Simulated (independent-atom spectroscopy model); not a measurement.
# Ion backscattering of Cs₃Er₂Br₉

Material: Cs₃Er₂Br₉, density 4.578 g/cm³ (from a DFT-relaxed cell). Calculated for a thin film: kinematic factor at the mean atomic weight, Rutherford cross section in the laboratory frame with L'Ecuyer screening, area = atoms × cross section. Energy loss, isotope splitting and nuclear resonances are left out, resolution is ideal, and atoms about as light as the ion give no peak.

Conditions: 2 MeV ⁷Li ions, scattering angle 170°.

| energy (keV) | assignment | relative intensity | kinematic factor | cross section (b/sr) |
| --- | --- | --- | --- | --- |
| 1410 | Br | 100.0 | 0.7051 | 3.54 |
| 1622 | Cs | 82.5 | 0.8108 | 8.76 |
| 1693 | Er | 83.8 | 0.8465 | 13.4 |

Task: How do the shares of the listed intensity compare with the atomic fractions?

Result: Br: 37.5 % of the intensity, 64.3 % of the atoms; Er: 31.5 % of the intensity, 14.3 % of the atoms; Cs: 31.0 % of the intensity, 21.4 % of the atoms. The Rutherford cross section grows roughly as Z².
